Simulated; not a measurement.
CuPt in space group R-3m (No. 166; Cu on 3a, Pt on 3b) at seven volumes, the unnamed program at the PBEsol level (PAW), shape and atoms relaxed at each. One row is withheld.

```
V (Å³/atom)  P (GPa)
-----------  -------
12.198         27.49
12.600             ?
13.002          7.53
13.404          0.00
13.806         -6.25
14.208        -11.43
14.611        -15.70
```

Question: Fit the shown pressures and predict the withheld one.

Answer: P = (3/2)B₀(x^(7/2) − x^(5/2))[1 + (3/4)(B′ − 4)(x − 1)] with x = (V₀/V)^(2/3). Least squares on the six rows gives V₀ = 13.404 Å³/atom, B₀ = 228 GPa, B′ = 5.21. At V = 12.600, x = 1.0421 and P = 16.57 GPa. The run itself gave 16.59 GPa.

The workflow started from a Materials Project entry (that database holds measured and hypothetical structures alike); the Crystallography Open Database copy checked does not list it. With Cu and Pt taken as one species the cell comes close to the higher symmetry Fm-3m, without reaching it: layers of Cu and Pt alternate on a slightly distorted fcc lattice, as in the well-known ordered phase of CuPt. Whether it is the stable phase at ambient conditions was not checked. The cell was relaxed with PBEsol under the symmetry of its start; of distortions, only those at the zone centre were tested. No spin polarisation was allowed. Spin–orbit coupling is left out wherever it is not named.

Potentials: the later of the program's two PAW sets.
